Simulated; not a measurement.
KIO3 in space group R3m (No. 160; K on 3a, I on 3a, O on 9b) under volume change, DFT-PBEsol with PAW potentials, shape and atoms relaxed at each volume.

| V (Å³/atom) | E − E(relaxed) (meV/atom) | P (GPa) | gap on the k-mesh (eV) |
|---|---|---|---|
| 15.650 | ___ | ___ | ___ |
| 16.166 | ___ | ___ | ___ |
| 16.682 | 1.4 | 0.91 | 2.01 |
| 17.198 | 0.0 | 0.00 | 2.16 |
| 17.713 | 1.1 | -0.71 | 2.30 |
| 18.229 | 4.2 | -1.20 | 2.42 |
| 18.745 | 8.6 | -1.57 | 2.54 |

**Question.** Fill in the missing entries.

**Answer.** 
- 16.166, E − E(relaxed) (meV/atom): 6.1
- 16.166, P (GPa): 2.09
- 16.166, gap on the k-mesh (eV): 1.87
- 15.650, E − E(relaxed) (meV/atom): 15.2
- 15.650, P (GPa): 3.60
- 15.650, gap on the k-mesh (eV): 1.71

**Question.** What does a third-order Birch–Murnaghan fit give for V₀, B₀ and B′?

**Answer.** V₀ = 17.19 Å³/atom, B₀ = 26.3 GPa, B′ = 8.2.

**Question.** How does the gap respond to pressure near equilibrium?

**Answer.** dE_g/d ln V ≈ 4.6 eV, so dE_g/dP = −(dE_g/d ln V)/B₀ ≈ -170 meV/GPa (for the gap sampled on this mesh).

The workflow started from a Materials Project entry (that database holds measured and hypothetical structures alike); the Crystallography Open Database files this formula in space group No. 160, but the cells were not matched. Whether it is the stable phase at ambient conditions was not checked. The cell was relaxed with PBEsol under the symmetry of its start; its stability against distortions is not shown here. Spin–orbit coupling is left out wherever it is not named.

Potentials: the later of the program's two PAW sets.
